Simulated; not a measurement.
Notes on a calculation: PaAl in the CuAu-type structure

Computed with an electronic-structure code (plane waves, PAW, 420 eV cutoff): PBE+U (U_eff = 3 eV on Pa 5f), scalar-relativistic, collinear spin, Γ-centred 8×8×8 mesh, 0.05 eV Gaussian smearing; PAW files: the program's generated set soft_2.

The structure was built from a prototype; whether the compound forms in it isn't claimed.

The start:

```cif
data_structure
_symmetry_space_group_name_H-M 'P 1'
_symmetry_Int_Tables_number 1
_cell_length_a 3.2789
_cell_length_b 3.2789
_cell_length_c 4.2978
_cell_angle_alpha 90.000
_cell_angle_beta 90.000
_cell_angle_gamma 90.000
_cell_volume 46.21
loop_
_atom_site_label
_atom_site_type_symbol
_atom_site_fract_x
_atom_site_fract_y
_atom_site_fract_z
_atom_site_occupancy
Pa1 Pa 0.00000 0.00000 0.00000 1
Al1 Al 0.50000 0.50000 0.50000 1
```

Moments typed, the run going on from the state of an earlier one (μB, in the order of the atoms): 2.0, 0.0.

The first steps of the search for zero pressure:

```csv
run,level,k-mesh,kind,V (Å³/atom),P (GPa),gap on the mesh (eV),largest moment (μB)
1,PBE+U,6×6×4,fixed cell,23.10,3.6,metal,0.91
```

In a fixed cell the atoms aren't relaxed, so its pressure can be far from that of the relaxed cell at the same volume.

**Question.** At which volume does PBE+U reach zero pressure?

**Answer.** 24.46 Å³/atom, about 5.9 % over the start.

The steps that followed:

```csv
run,level,k-mesh,kind,V (Å³/atom),P (GPa),E − E(final) (meV/atom),gap on the mesh (eV),largest moment (μB)
2,PBE+U,6×6×4,"shape and atoms relaxed, volume fixed",23.10,3.6,–,metal,0.91
3,PBE+U,6×6×4,"shape and atoms relaxed, volume fixed",23.66,1.8,–,metal,0.91
4,PBE+U,6×6×4,"shape and atoms relaxed, volume fixed",24.26,0.1,–,metal,0.93
5,PBE+U,8×8×8,"shape and atoms relaxed, volume fixed",24.26,0.7,0.4,metal,1.02
6,PBE+U,8×8×8,"shape and atoms relaxed, volume fixed",24.37,0.3,0.1,metal,1.02
7,PBE+U,8×8×8,"shape and atoms relaxed, volume fixed",24.46,0.0,0.0,metal,1.02
```

The final structure (symmetry read at 0.01 Å). Symmetry: P4/mmm, No. 123, tetragonal system. Conventional cell: a = 3.408 Å, b = 3.408 Å, c = 4.213 Å, α = 90.00°, β = 90.00°, γ = 90.00°. Around Pa (site symmetry 4/mmm) lie 8 Al at 3.20 Å and 4 Pa at 3.41 Å. Al (site symmetry 4/mmm) has 8 Pa at 3.20 Å and 4 Al at 3.41 Å as nearest neighbours. (Neighbours are counted to 15 % beyond the shortest distance.)

| atom | site | symmetry | x | y | z |
| --- | --- | --- | --- | --- | --- |
| Pa | 1a | 4/mmm | 0.0000 | 0.0000 | 0.0000 |
| Al | 1d | 4/mmm | 0.5000 | 0.5000 | 0.5000 |

Of 6 converged starts of the open shells, 3 reached the lowest state found; the highest ended 172 meV/atom above it. Among 6 magnetic starts the lowest energy, to 0.5 meV/atom, came from: ferromagnetic. The next state (antiferromagnetic, doubled cell, propagation vector (0, 0, 1/2)) lies 3.4 meV/atom higher. At the final geometry the gap, band path included, is zero (metallic) and the site spin moments are Pa 1.02 μB. The equation of state gives B0 = 78 GPa and B0′ = 3.8. The runs in the table took roughly 2.5 core-minutes.

With a Hubbard U or exact exchange the result depends on the state in which the open shell ends, and a lower one can't be excluded. Scalar-relativistic only: spin–orbit splittings of the heavy atoms' levels are missing. Site moments are of spin, integrated over atomic spheres. A U this large suits insulating oxides and halides; in metallic or weakly ionic compounds it tends to overlocalise the f shell and to swell the cell, often by several per cent. Moments, order and f weight that it makes in a metal aren't predictions.
